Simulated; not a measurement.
Vacancy hop by nudged elastic band: ZrSiRu

Launch command:

```bash
dft run input.yaml --threads 4 --pin off --max-ram 8192MiB --backend cpu --events-out ev --progress --plain --runs-dir out
```

The input file (plane waves):

```yaml
crystal:
  lattice:
    - [3.31720989, 5.74557606, 0.0]
    - [-3.31721, 5.74557613, 0.0]
    - [0.0, 0.0, 7.289148]
  atoms:
    - { symbol: Ru, position: [0.24914625, 0.75345361, 0.00010374] }
    - { symbol: Ru, position: [0.75264973, -0.00090768, 0.00627618] }
    - { symbol: Ru, position: [-0.00084197, 0.24858747, 0.00205282] }
    - { symbol: Zr, position: [0.58127536, 0.42288239, 0.24925519] }
    - { symbol: Zr, position: [-0.00469362, 0.58157671, 0.24586554] }
    - { symbol: Si, position: [0.00193877, -0.00553303, 0.24743089] }
    - { symbol: Si, position: [0.33675287, 0.33439094, -0.00186363] }
    - { symbol: Si, position: [0.66927784, 0.66415007, -0.00171245] }
    - { symbol: Ru, position: [0.24782616, 0.75395344, 0.49770421] }
    - { symbol: Ru, position: [0.75155147, 0.00280222, 0.5015391] }
    - { symbol: Ru, position: [-0.00247366, 0.24825415, 0.50016373] }
    - { symbol: Zr, position: [0.57777367, 0.42073912, 0.74990185] }
    - { symbol: Zr, position: [0.41966096, 0.00039129, 0.74920905] }
    - { symbol: Zr, position: [-0.00174624, 0.58168874, 0.75176482] }
    - { symbol: Si, position: [-0.00193547, -0.00210353, 0.7547023] }
    - { symbol: Si, position: [0.3278608, 0.33553746, 0.49802813] }
    - { symbol: Si, position: [0.67311435, 0.66338615, 0.49798517] }
kpoints:
  mp_grid: { grid: [3, 3, 2] }
magnetization:
  spin_polarized: false
scf:
  occupations: { method: cold, width: 0.15 }
hamiltonian:
  pseudopotentials: { kind: paw }
  xc: pbe
basis:
  ecutwfc: 420
neb:
  images: 5
  relax_end_points: true
  climbing: true
  f_tol: 0.05
  max_iterations: 40
  order_check: false
  final_atoms:
    - { symbol: Ru, position: [0.24914625, 0.75345361, 0.00010374] }
    - { symbol: Ru, position: [0.75264973, -0.00090768, 0.00627618] }
    - { symbol: Ru, position: [-0.00084197, 0.24858747, 0.00205282] }
    - { symbol: Zr, position: [0.58127536, 0.42288239, 0.24925519] }
    - { symbol: Zr, position: [-0.00469362, 0.58157671, 0.24586554] }
    - { symbol: Si, position: [0.00193877, -0.00553303, 0.24743089] }
    - { symbol: Si, position: [0.33675287, 0.33439094, -0.00186363] }
    - { symbol: Si, position: [0.66927784, 0.66415007, -0.00171245] }
    - { symbol: Ru, position: [0.24782616, 0.75395344, 0.49770421] }
    - { symbol: Ru, position: [0.75155147, 0.00280222, 0.5015391] }
    - { symbol: Ru, position: [-0.00247366, 0.24825415, 0.50016373] }
    - { symbol: Zr, position: [0.57777367, 0.42073912, 0.74990185] }
    - { symbol: Zr, position: [0.41852614, -0.00211135, 1.2433436] }
    - { symbol: Zr, position: [-0.00174624, 0.58168874, 0.75176482] }
    - { symbol: Si, position: [-0.00193547, -0.00210353, 0.7547023] }
    - { symbol: Si, position: [0.3278608, 0.33553746, 0.49802813] }
    - { symbol: Si, position: [0.67311435, 0.66338615, 0.49798517] }
```

Origin of the cell: a database entry, scaled a little.

The cell is 1×1×2 cells of ZrSiRu with one Zr taken out; atom 13 (Zr) hops into the empty site, 3.60 Å away before the end points are relaxed. All atoms were shaken by about 0.02 Å first.

Output (shortened):

```
Warning: neb: disabling space-group detection — the band's intermediate images generally break the endpoint symmetry, so no spatial operation reduces the k-mesh or symmetrises the density, ex […]
Pseudopotentials: kind: paw
Pseudopotential: Ru, paw, valence charge 16, recommended cutoff 420 eV (normal), Ru.paw
Pseudopotential: Zr, paw, valence charge 12, recommended cutoff 420 eV (normal), Zr.paw
Pseudopotential: Si, paw, valence charge 4, recommended cutoff 420 eV (normal), Si.paw
Functional definition: PBE
  exchange = pbe_x(kappa = kappa, mu = beta*pi^2/3)
  correlation = pbe_c(beta = beta)
parallel-image band execution: 4 concurrent image workers
NEB image 0
Crystal: 17 atoms, lattice volume = 277.852 Å³
Basis set: ecut = 420 eV, 5437 PW (Γ), exchange–correlation on 90×90×100 points (8 copies of the dense FFT grid, shifted against one another)
[… 9 lines left out …]
Initial density: superposition of atomic densities (neutral atoms: chi_scale 0, normalization atom), corrected by the library's trained network
Functional: x = pbe(κ = 0.804, μ = 0.219515), c = pbe(β = 0.066725)
SCF iter   1: F=—  HF=-60018.576093 eV  Δρ=1.04e-2  dr2=4.14e-1
SCF iter   2: F=—  HF=-60018.536322 eV  S|Δr|=    0.00e0  Δρ=4.72e-3  dr2=1.18e-1
SCF iter   3: F=—  HF=-60018.519693 eV  S|Δr|=    0.00e0  Δρ=9.46e-4  dr2=3.76e-3
[… 3 lines left out …]
SCF iter   7: F=—  HF=-60018.518675 eV  S|Δr|=    0.00e0  Δρ=1.88e-5  dr2=2.78e-6
SCF iter   8: F=—  HF=-60018.518677 eV  S|Δr|=    0.00e0  Δρ=7.05e-6  dr2=2.43e-7
SCF iter   9: F=-60018.518677 eV  HF=-60018.518677 eV  S|Δr|=    0.00e0  Δρ=2.26e-6  dr2=1.90e-8
NEB iter   1: max|band force component| = 1.781e1 eV/Å  barrier→ = 15.8772 eV  barrier← = 15.8772 eV  Δτ_max = 0.2000 Å  (62 SCF iters)
NEB iter   2: max|band force component| = 8.839e0 eV/Å  barrier→ = 9.7364 eV  barrier← = 9.7364 eV  Δτ_max = 0.2000 Å  (47 SCF iters)
NEB iter   3: max|band force component| = 2.127e0 eV/Å  barrier→ = 7.6688 eV  barrier← = 7.6689 eV  Δτ_max = 0.1210 Å  (43 SCF iters)
NEB iter   4: max|band force component| = 7.540e-1 eV/Å  barrier→ = 7.2001 eV  barrier← = 7.2001 eV  Δτ_max = 0.0512 Å  (40 SCF iters)
NEB iter   5: max|band force component| = 2.318e-1 eV/Å  barrier→ = 7.1147 eV  barrier← = 7.1147 eV  CI = image 3  Δτ_max = 0.0130 Å  (35 SCF iters)
NEB iter   6: max|band force component| = 8.971e-2 eV/Å  barrier→ = 7.1057 eV  barrier← = 7.1057 eV  CI = image 3  Δτ_max = 0.0109 Å  (30 SCF iters)
NEB iter   7: max|band force component| = 5.536e-2 eV/Å  barrier→ = 7.1038 eV  barrier← = 7.1038 eV  CI = image 3  Δτ_max = 0.0289 Å  (30 SCF iters)
NEB iter   8: max|band force component| = 1.752e-1 eV/Å  barrier→ = 7.0936 eV  barrier← = 7.0936 eV  CI = image 3  Δτ_max = 0.0144 Å  (33 SCF iters)
NEB iter   9: max|band force component| = 2.330e-1 eV/Å  barrier→ = 7.0835 eV  barrier← = 7.0835 eV  CI = image 3  Δτ_max = 0.0289 Å  (30 SCF iters)
NEB iter  10: max|band force component| = 3.248e-1 eV/Å  barrier→ = 7.0566 eV  barrier← = 7.0566 eV  CI = image 3  Δτ_max = 0.0579 Å  (35 SCF iters)
[… 12 lines left out …]
NEB iter  23: max|band force component| = 8.045e-1 eV/Å  barrier→ = 6.4620 eV  barrier← = 6.4620 eV  CI = image 3  Δτ_max = 0.1988 Å  (38 SCF iters)
NEB iter  24: max|band force component| = 8.692e-1 eV/Å  barrier→ = 6.0559 eV  barrier← = 6.0559 eV  CI = image 3  Δτ_max = 0.1010 Å  (39 SCF iters)
NEB iter  25: max|band force component| = 7.538e-1 eV/Å  barrier→ = 5.9097 eV  barrier← = 5.9097 eV  CI = image 3  Δτ_max = 0.1001 Å  (37 SCF iters)
NEB iter  26: max|band force component| = 5.963e-1 eV/Å  barrier→ = 5.7866 eV  barrier← = 5.7866 eV  CI = image 3  Δτ_max = 0.1244 Å  (38 SCF iters)
NEB iter  27: max|band force component| = 5.184e-1 eV/Å  barrier→ = 5.7114 eV  barrier← = 5.7114 eV  CI = image 3  Δτ_max = 0.0362 Å  (38 SCF iters)
NEB iter  28: max|band force component| = 2.259e-1 eV/Å  barrier→ = 5.6685 eV  barrier← = 5.6685 eV  CI = image 3  Δτ_max = 0.0845 Å  (32 SCF iters)
NEB iter  29: max|band force component| = 1.528e-1 eV/Å  barrier→ = 5.6396 eV  barrier← = 5.6396 eV  CI = image 3  Δτ_max = 0.0233 Å  (33 SCF iters)
NEB iter  30: max|band force component| = 9.920e-2 eV/Å  barrier→ = 5.6325 eV  barrier← = 5.6325 eV  CI = image 3  Δτ_max = 0.0282 Å  (31 SCF iters)
NEB iter  31: max|band force component| = 9.415e-2 eV/Å  barrier→ = 5.6295 eV  barrier← = 5.6295 eV  CI = image 3  Δτ_max = 0.0136 Å  (32 SCF iters)
NEB iter  32: max|band force component| = 3.551e-2 eV/Å  barrier→ = 5.6277 eV  barrier← = 5.6277 eV  CI = image 3  Δτ_max = 0.0000 Å  (29 SCF iters)
--- NEB band (7 images, 32 band iterations, 1124 SCF iterations, 83 more in tests of the images' electronic states and relaxations of end points) ---
  forward barrier  = 5.627729 eV
  backward barrier = 5.627732 eV
  lagrangian_above_aufbau_ev (what the smearing adds, to first order; not taken off the barriers): saddle image +0.000528 eV, end points +0.013450 and +0.013680 eV
  climbing image's point = of an order that was not read
  energies are F+E_penalty+E_count in eV, relative to image 0
  image     s (Å)  Δ vs image 0  max|band force component| (eV/Å)
      0    0.0000      0.000000                                 —
      1    1.1510      1.664752                          1.697e-2
      2    2.3019      4.219022                          1.883e-2
  *   3    3.4529      5.627729                          3.551e-2
      4    4.4264      4.330220                          3.019e-2
      5    5.3998      1.413725                          1.445e-2
      6    6.3734     -0.000003                                 —
```

The converged band:

```tsv
image	path over all atoms (Å)	ΔF (eV)	Zr x	y	z (Å)
0	0.00	0.000	1.36	2.35	5.47
1	1.15	1.665	1.54	2.40	5.82
2	2.30	4.219	1.84	2.37	6.35
3	3.45	5.628	2.04	2.34	7.42
4	4.43	4.330	1.88	2.46	8.22
5	5.40	1.414	1.57	2.45	8.71
6	6.37	0.000	1.36	2.35	9.11
```

Highest image (3), forces in eV/Å:

```xyz
17
Lattice="3.317 5.746 0.000 -3.317 5.746 0.000 0.000 0.000 7.289" Properties=species:S:1:pos:R:3:forces:R:3 pbc="T T T" image=3
Ru   -1.762    5.575   -0.168    0.005   -0.017    0.004
Ru    2.256    4.900   -0.176    0.011    0.004   -0.002
Ru   -0.333    1.795    0.686    0.014   -0.010   -0.013
Zr    0.412    5.616    1.950    0.014    0.007   -0.005
Zr   -2.110    3.349    1.849   -0.009    0.002   -0.005
Si    0.024   -0.094    1.963   -0.013   -0.025    0.005
Si   -0.066    3.950   -0.160   -0.005   -0.004   -0.005
Si    0.994    7.057   -0.174    0.007   -0.015    0.016
Ru   -1.827    5.658    3.807    0.014    0.007    0.001
Ru    2.364    4.265    3.754    0.006   -0.001    0.000
Ru   -1.099    1.366    3.511   -0.002    0.008    0.017
Zr    0.406    5.629    5.119   -0.035    0.008   -0.010
Zr    2.044    2.335    7.422   -0.009    0.027    0.006
Zr   -2.162    3.393    5.371    0.000    0.005   -0.007
Si   -0.120    0.651    5.510    0.000   -0.016   -0.015
Si    0.116    3.370    3.624    0.005    0.018    0.007
Si   -0.550    7.708    3.459   -0.002    0.001    0.007
```

Barrier of this path: 5.63 eV forwards, 5.63 eV backwards, after 32 band iterations.

Caveats: no moments, though an odd count or open d shells may carry them; the k mesh is coarse if the cell is a metal; a small cell with a neutral vacancy and no spin, whose shape can make like sites unlike; the cell is held at a rescaled volume, and strain moves barriers; the hop was drawn among near neighbours and need not be the easiest path; few images and a loose tolerance, and neither the top nor the ends were tested for their order.

Time: 17 min on 4 threads of AMD EPYC 9R14 (Zen 4), on a shared host, peak memory 2.1 GiB, from the program's own first density.
